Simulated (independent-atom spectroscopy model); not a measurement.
Simulated ion backscattering from a thin film (Rutherford cross sections with L'Ecuyer screening, mean atomic weights, no energy loss or resonances); ideal resolution, and atoms about as light as the ion give no peak. Conditions: 1.5 MeV ⁴He ions, scattering angle 150°.

Problem. Every element of the compound shows at least one peak. Which elements are present, and in what ratio?

```csv
energy (keV),relative intensity
127,0.97
1221,100.0
```

In this model the signal per atom, relative to the largest, is 0.00433 for the peak at 127, 1.00 for the peak at 1221.

Solution. Li₉Ge₄. Assignments: 127 Li, 1221 Ge. Intensity over signal per atom gives Li 0.97/0.00433 ≈ 220, Ge 100.0/1.00 ≈ 100, in the ratio 9 : 4.
